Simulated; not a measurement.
Fe₂OS₂:
```
Fe2OS2
1.0
    3.75968     0.00000     0.00000
    0.00000     3.75968     0.00000
    0.00000     0.00000    32.00000
O Fe S
1 2 2
Direct
  0.00000   0.00000   0.50000
  0.50000   0.00000   0.50000
  0.00000   0.50000   0.50000
  0.50000   0.50000   0.54613
  0.50000   0.50000   0.45387
```
The run is spin-polarised; directions of the spins, atom by atom: 0 ↑ ↑ 0 0.
The layer is periodic in x and y and isolated along z.

Relaxed with PBE.

Question: All from plane-wave PAW PBE, unless another level is named. Give the electronic character.

Answer: metallic.

Question: And the work function?

Answer: 5.44 eV.

Space group P4/mmm (V2Se2O-type). The layer was typed in or built on a layer type; whether it exists free-standing was not checked. The cell was relaxed with PBE under the symmetry of its start; its stability against distortions is not shown here. The final state is ferromagnetic, chosen from 5 collinear starts compared on coarse meshes (ties went to the first, and starts can fall back to one state), not a proven ground state. No Hubbard U is applied. The compound may be a true metal, but semilocal functionals without U, or a wrong spin order, can also close a gap.

Potentials: the later of the program's two PAW sets.
